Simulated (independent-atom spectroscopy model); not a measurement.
**Angle-resolved photoemission from 4.5 nm Fe on Si**

Model calculation of the angle-resolved photoelectron peak ratio of a uniform film on a substrate, with effective attenuation lengths from TPP-2M inelastic mean free paths (nominal band gaps) corrected for elastic scattering by the single-scattering albedo, Dirac-Hartree-Slater cross sections, magic-angle geometry in the dipole approximation. Angles are from the surface normal. Film Fe (7.24 g/cm³) on Si (2.33 g/cm³), photon energy 1253.6 eV, peaks Fe 2p3/2 (film) and Si 2s (substrate).

Attenuation lengths: 0.812 nm for the film peak in the film, 1.47 nm for the substrate peak in the film and 2.33 nm in the substrate.

The ratio is R = R∞·[1 − exp(−d/(L_f cos θ))]/exp(−d/(L_s cos θ)), with L_f and L_s the first two lengths and R∞ = 6.469 the ratio of the bulk signals, which holds the third.

```csv
emission angle (°),film/substrate ratio
0,139
10,146
20,169
30,224
```
